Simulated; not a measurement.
Starting cell, ZrSiS (space group P4/nmm):

```
CELL_PARAMETERS angstrom
      6.99600     0.00000     0.00000
      3.49800     3.49800     0.00000
      0.00000     0.00000     7.97281
ATOMIC_POSITIONS crystal
  Zr 0.75000 0.50000 0.72860
  Zr 0.25000 0.50000 0.72860
  Zr 0.25000 0.00000 0.27140
  Zr 0.75000 0.00000 0.27140
  Si 0.00000 0.00000 0.00000
  Si 0.50000 0.00000 0.00000
  Si 0.00000 0.50000 0.00000
  Si 0.50000 0.50000 0.00000
  S  0.25000 0.00000 0.62028
  S  0.75000 0.00000 0.62028
  S  0.75000 0.50000 0.37972
  S  0.25000 0.50000 0.37972
```

The atoms are displaced by Q × the pattern below (from a DFPT mode at M = (0.5, 0.5, 0.0), largest move 1; Q in Å), at fixed cell. It is one choice among 2 degenerate patterns. (q is in reciprocal vectors of the primitive cell; the cell shown is doubled to hold the pattern.)

```
atom       x       y       z
----  ------  ------  ------
Zr1    0.999  -0.049   0.000
Zr2   -0.999   0.049   0.000
Zr3    0.049  -0.999   0.000
Zr4   -0.049   0.999   0.000
Si5    0.000   0.000   0.022
Si6    0.000   0.000  -0.022
Si7    0.000   0.000   0.444
Si8    0.000   0.000  -0.444
S9     0.041  -0.832   0.000
S10   -0.041   0.832   0.000
S11    0.832  -0.041   0.000
S12   -0.832   0.041   0.000
```

Level of theory: LDA (plane waves to 420 eV, PAW, scalar-relativistic). k mesh 13×13×6 (Γ-centred), Fermi-Dirac smearing 0.05 eV. E stands for the smeared free energy. With partly filled bands, energies and forces of such displacements shift with the k mesh and the smearing. ZrSiS is run without spin polarisation. ZrSiS was relaxed with its symmetry unable to fall. The zero of ΔE is the undisplaced structure. The last digit holds for this mesh only.

```csv
Q (Å),ΔE (meV/cell)
-0.180,776.0
-0.150,539.3
-0.120,345.2
-0.090,withheld
-0.060,86.3
-0.030,21.6
0.000,0.0
0.030,21.6
0.060,86.3
0.090,withheld
0.120,345.2
0.150,539.3
0.180,776.0
```

Problem. Fit an even polynomial form (powers 2, 4) to the given rows and predict ΔE at Q = 0.090.

Solution. Least squares on the 11 given rows: ΔE = (24000)·Q² + (-1344)·Q⁴, in meV/cell with Q in Å; root-mean-square residual 0.10 meV/cell. At 0.090 the fit gives 194.3 meV/cell; the calculation gives 194.1 meV/cell, so the interpolation is off by 0.2 (+0.1 %). The quadratic term alone would give 194.4 meV/cell.

(For displaced atoms, the force is minus the slope of the energy, and its curvature is a force constant, which sets phonon frequencies.)
